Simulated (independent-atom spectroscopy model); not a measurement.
X-ray reflectivity of Ta / SiC

Calculated: specular X-ray reflectivity by Parratt recursion with Névot-Croce roughness and Henke factors; no beam divergence or background; θ is the grazing angle of incidence, not 2θ. Photon energy 6930.3 eV; layers from the top.

```
layer  density (g/cm³)  thickness (nm)  roughness of its top (nm)
   Ta            14.57            41.2                       0.78
  SiC             3.21       substrate                       0.53
```

| θ (°) | log₁₀ R |
| --- | --- |
| 0.08 | -0.01 |
| 0.11 | -0.02 |
| 0.14 | -0.02 |
| 0.17 | -0.03 |
| 0.2 | -0.04 |
| 0.23 | -0.04 |
| 0.26 | -0.05 |
| 0.29 | -0.06 |
| 0.32 | -0.06 |
| 0.35 | -0.07 |
| 0.38 | -0.09 |
| 0.41 | -0.10 |
| 0.44 | -0.12 |
| 0.47 | -0.14 |
| 0.5 | -0.18 |
| 0.53 | -0.25 |
| 0.56 | -0.41 |
| 0.59 | -0.65 |
| 0.62 | -0.89 |
| 0.65 | -1.04 |
| 0.68 | -1.29 |
| 0.71 | -1.26 |
| 0.74 | -1.61 |
| 0.77 | -1.60 |
| 0.8 | -1.59 |
| 0.83 | -2.04 |
| 0.86 | -1.92 |
| 0.89 | -1.84 |
| 0.92 | -2.30 |
| 0.95 | -2.34 |
| 0.98 | -2.07 |
| 1.01 | -2.37 |
| 1.04 | -2.88 |
| 1.07 | -2.40 |
| 1.1 | -2.40 |
| 1.13 | -3.02 |
| 1.16 | -2.96 |
| 1.19 | -2.58 |
| 1.22 | -2.81 |
| 1.25 | -3.66 |

The reflectivity stays below one half from 0.56° on. Away from its ends the grid shows 6 minima deeper than 0.02 in log₁₀ R, and log₁₀ R is -3.7 at 1.25°.
